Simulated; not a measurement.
### Question
Monolayer W2CF2 (M2XT2 MXene (hcp sites)-type, P-3m1 in the vacuum cell, 5 atoms) is relaxed with the unnamed program at the PBE level (PAW). What in-plane lattice and thickness result?

### Answer
a = 2.979 Å; 5.51 Å between the outermost nuclei.

Electronic character: metallic. Work function: 5.51 eV. Gap with spin–orbit coupling: none. Highest zone-centre frequency: 685 cm^-1. Dynamical stability at Γ: unstable, down to 84i cm⁻¹.

The layer was typed in or built on a layer type; whether it exists free-standing was not checked. Symmetry was held in the PBE relaxation. The run is not spin-polarised. No Hubbard U is applied. As this level gives no gap, phonon frequencies hold no LO–TO term and depend on the k-mesh and smearing (Fermi–Dirac, 0.1 eV here). Spin–orbit coupling is left out wherever it is not named.

Potentials: the later of the program's two PAW sets.
